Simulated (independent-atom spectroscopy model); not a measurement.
Model calculation of the refractive index n = 1 − δ + i β from Henke atomic scattering factors, independent atoms; the tables cover 30 eV to 30 keV.

The intended calculation: In₆S₇, density 4.978 g/cm³, photon energy 5414.7 eV.

Q: The run returned δ = 3.087e-02 and β = 5.021e-03. What was wrong with the input?

A: The density was typed in kg/m³, 1000 times too large, and δ and β scale with it. The sound input gives δ = 3.087e-05 and β = 5.021e-06. The typed input was:

```yaml
formula: In6S7
density: 4978   # g/cm3
photon_energy: 5414.7   # eV
```
